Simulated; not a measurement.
# Sb2O3: a ladder of calculations

Cell of run 1: a structure deposited in the COD, atoms as given.

```cif
data_Sb2O3
_symmetry_space_group_name_H-M 'Fd-3m:1'
_symmetry_Int_Tables_number 227
_cell_length_a 11.1519
_cell_length_b 11.1519
_cell_length_c 11.1519
_cell_angle_alpha 90.000
_cell_angle_beta 90.000
_cell_angle_gamma 90.000
loop_
_atom_site_label
_atom_site_type_symbol
_atom_site_symmetry_multiplicity
_atom_site_Wyckoff_symbol
_atom_site_fract_x
_atom_site_fract_y
_atom_site_fract_z
Sb Sb 32 e 0.8853 0.8853 0.3853
O O 48 f 0.1862 0.5000 0.0000
```

One atom of each set is listed; the run and its k-mesh use a cell of 20 atoms with edges of 7.89, 7.89, 7.89 Å.

Relaxed positions (PBE, cell held):

Sb (0.8836, 0.8836, 0.3836)
O (0.1903, 0.5000, 0.0000)

All runs are DFT with the program (plane waves and PAW, scalar-relativistic unless spin–orbit coupling is named, Γ-centred meshes, Fermi–Dirac smearing where given) in this cell.

Run 1: PBE, atoms as given; 420 eV, 3×3×3 k-points, smearing 0.02 eV.
Run 2: PBE, atoms relaxed; 420 eV, 3×3×3 k-points, smearing 0.02 eV.
Run 3: r2SCAN, at the relaxed atoms; 500 eV, 3×3×3 k-points, smearing 0.02 eV.

Task: What does each run give, and what moves the gradients most?

Result: 

| run | Sb V_zz (η) | O V_zz (η) |
| --- | --- | --- |
| 1 | -37.2 (0.00) | 9.62 (0.74) |
| 2 | -34.6 (0.00) | 9.52 (0.87) |
| 3 | -36.8 (0.00) | 9.78 (0.85) |

V_zz in 10²¹ V/m². Against run 1, the gradient tensors on these sites move by at most 2.59 in run 2 (Sb), 0.68 in run 3 (O). Taken one at a time, the positions of the atoms (as given or relaxed) move the tensors on these sites by up to 2.59 (largest principal value of the change, on Sb), the functional (r2SCAN with its higher cutoff) by 2.23 (Sb).

Without spin–orbit coupling (the program notes it for Sb) the gradients can shift by some per cent, and by up to a factor of two, as the program warns. With these PAW files V_zz is typically within 2 to 3 % of all-electron values, but misses above 10 % occur on Sb. In runs 1, 3 the atoms aren't at the calculated equilibrium (largest force 0.84, 0.58 eV/Å). 

Cost: 3 timed runs behind this (inputs of 20 atoms) took 17 to 42 s of wall time each, on one thread of Arm Neoverse V1. Launch command: `dft run input.yaml --threads 1 --pin off --max-ram 2560MiB --backend cpu --events-out ev --progress --plain --runs-dir out`. The hosts were shared with other jobs. The program was a development build.
